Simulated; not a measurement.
**Data sheet: HfO₂ (DFT)**

HfO2:
```
CELL_PARAMETERS angstrom
      5.04641     0.00000     0.00000
      0.00000     9.98273     0.00000
      0.00000     0.00000     5.21867
ATOMIC_POSITIONS crystal
  Hf 0.75422 0.11530 0.46431
  Hf 0.24578 0.88470 0.53569
  Hf 0.74578 0.88470 0.96431
  Hf 0.25422 0.11530 0.03569
  Hf 0.25422 0.38470 0.53569
  Hf 0.74578 0.61530 0.46431
  Hf 0.24578 0.61530 0.03569
  Hf 0.75422 0.38470 0.96431
  O  0.99747 0.47678 0.26159
  O  0.00253 0.52322 0.73841
  O  0.50253 0.52322 0.76159
  O  0.49747 0.47678 0.23841
  O  0.49747 0.02322 0.73841
  O  0.50253 0.97678 0.26159
  O  0.00253 0.97678 0.23841
  O  0.99747 0.02322 0.76159
  O  0.62779 0.29035 0.62493
  O  0.37221 0.70965 0.37507
  O  0.87221 0.70965 0.12493
  O  0.12779 0.29035 0.87507
  O  0.12779 0.20965 0.37507
  O  0.87221 0.79035 0.62493
  O  0.37221 0.79035 0.87507
  O  0.62779 0.20965 0.12493
```

Space group Pbca (No. 61); conventional cell a = 5.0464 Å, b = 9.9827 Å, c = 5.2187 Å, α = 90.00°, β = 90.00°, γ = 90.00°.

Method: plane-wave PAW PBEsol. Geometry: relaxed at this level of theory. Other levels are named where they apply.

Cell and energy:

```
Quantity                                                       Value
-----------------------------------------------------  -------------
Volume per atom                                             10.95 Å³
Density                                                  10.64 g/cm³
Formation energy from the elements (no fitted shifts)  -3.50 eV/atom
```

Electronic structure:

```
Quantity                                                                                                                       Value
----------------------------------------  ------------------------------------------------------------------------------------------
Band gap                                                                                                          4.23 eV (indirect)
Valence-band maximum                                                                                                            at Γ
Conduction-band minimum                   off the standard path, at k = (0.354, 0.000, 0.198) in fractions of the reciprocal vectors
Smallest direct gap on the standard path                                                                                     4.38 eV
Electron effective mass                                                                        0.94, 0.94, 2.2 mₑ (principal values)
Hole effective mass                                                                                    1.4 along x, 1.8 along z (mₑ)
HSE06 gap on the PBEsol cell                                                                                                 6.00 eV
```

Mechanics:

```
Quantity                                                                                                                                  Result
--------------------------------------------  --------------------------------------------------------------------------------------------------
Bulk modulus (Birch–Murnaghan fit)                                                                                                     2260 kbar
Pressure derivative B′                                                                                                                       3.1
Elastic constants (relaxed ions, GPa)         C11 = 387, C22 = 373, C33 = 450, C12 = 134, C13 = 140, C23 = 172, C44 = 135, C55 = 104, C66 = 99.6
Mechanical stability                                                                                      stable (all eigenvalues of C positive)
Hill bulk and shear moduli                                                                                                       233 and 117 GPa
Young's modulus                                                                                                                          301 GPa
Poisson's ratio                                                                                                                             0.28
Debye temperature from the elastic constants                                                                                               496 K
```

Dielectric response:

```
Item                                                                               Result
--------------------------------------------------------  -------------------------------
Electronic dielectric constant ε∞ (DFPT)                  5.03 (xx), 5.29 (yy), 5.17 (zz)
Static dielectric constant ε0 (ions relaxed, cell fixed)  19.3 (xx), 24.6 (yy), 20.3 (zz)
Born charges (a third of the trace)                          Hf +5.24, O -2.65 to -2.59 e
```

Phonons:

```
Quantity                                                            Result
--------------------------------------------------  ----------------------
Highest zone-centre frequency (without LO–TO term)               768 cm^-1
Zone-centre stability                               no imaginary mode at Γ
```

The first step of the workflow began from a Materials Project structure, measured or hypothetical; the Crystallography Open Database files this formula in space group No. 61, but the cells were not matched. It is not the phase usual at ambient conditions (space group No. 14, 29). Symmetry was held in the PBEsol relaxation. No spin polarisation was allowed. The references are the lowest solids computed at this level, not always the standard phases (solids in place of the gases). Spin–orbit coupling is left out wherever it is not named.

Potentials: the earlier of the program's two PAW sets. The files were generated under PBE; for other functionals the program regenerates the frozen cores, and for LDA and PBEsol the local potential too.
